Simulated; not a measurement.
BaCuSF:
```xyz
8
Lattice="4.0929 0.0000 0.0000 0.0000 4.0929 0.0000 0.0000 0.0000 9.0682" Properties=species:S:1:pos:R:3 pbc="T T T"
Ba     0.0000     2.0464     7.4445
Ba     2.0464     0.0000     1.6237
Cu     2.0464     2.0464     4.5341
Cu     0.0000     0.0000     4.5341
S      0.0000     2.0464     3.2351
S      2.0464     0.0000     5.8331
F      2.0464     2.0464     0.0000
F      0.0000     0.0000     0.0000
```

Relaxed with r²SCAN. Special points in fractions of this cell's reciprocal vectors: Γ (0.000, 0.000, 0.000); X (0.000, 0.500, 0.000); M (0.500, 0.500, 0.000); Z (0.000, 0.000, 0.500); R (0.000, 0.500, 0.500); A (0.500, 0.500, 0.500).

### Question
List the band energies nearest the valence-band maximum at these points for r²SCAN (plane waves, PAW).

### Answer
In eV from the valence-band maximum; about four levels below and three above (degenerate sets whole), none deeper than 8.9 eV; points with the same levels are listed once.

| k | below | above |
|---|---|---|
| Γ | -1.19 -0.47 0.00 0.00 | 1.86 2.31 2.66 |
| X | -0.61 -0.61 -0.59 -0.59 | 2.65 2.65 3.53 3.53 |
| M | -1.56 -1.56 -1.08 -1.08 | 3.44 3.44 4.89 4.89 |
| Z | -1.19 -0.51 -0.01 -0.01 | 2.11 2.19 2.85 |
| R | -0.59 -0.59 -0.58 -0.58 | 2.81 2.81 3.48 3.48 |
| A | -1.57 -1.57 -1.08 -1.08 | 3.63 3.63 4.96 4.96 |

Space group P4/nmm. The workflow started from a Materials Project entry (that database holds measured and hypothetical structures alike); the Crystallography Open Database copy checked does not list it. Whether it is the stable phase at ambient conditions was not checked. Symmetry was held in the r²SCAN relaxation; its stability against distortions is not shown here. No spin polarisation was allowed. No Hubbard U is applied. Spin–orbit coupling is left out wherever it is not named.

Potentials: the later of the program's two PAW sets.
